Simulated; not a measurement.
InPt3N (anti-perovskite), relaxed with PBE (plane waves, PAW): a = b = c = 4.260 Å, α = β = γ = 90.00°.

| Item | Result |
|---|---|
| ΔH_f (eV/atom) | 0.39 |
| B₀ by P(V) fit (GPa) | 182 |

Q: The same phase is relaxed and computed with r²SCAN in the same code. What are the cell and these values now?

A: a = 4.229 Å, b = 4.229 Å, c = 4.229 Å, α = 90.00°, β = 90.00°, γ = 90.00°.

* **ΔH_f (eV/atom)**: 0.33
* **B₀ by P(V) fit (GPa)**: 200

Typed or built starts, not in the databases checked: InPt3N, anti-perovskite. All cells were relaxed under the symmetry of their starts (and spin orders); stability against distortions was not tested throughout. Named crystals with no word on spin ran without spin polarisation. Spin–orbit coupling is left out wherever it is not named.

Potentials: the earlier of the program's two PAW sets. The files were generated under PBE; for other functionals the program regenerates the frozen cores, and for LDA and PBEsol the local potential too.

The program is a plane-wave DFT code.

Formation energies count from the lowest solids of the elements computed at the same level, not from gases.
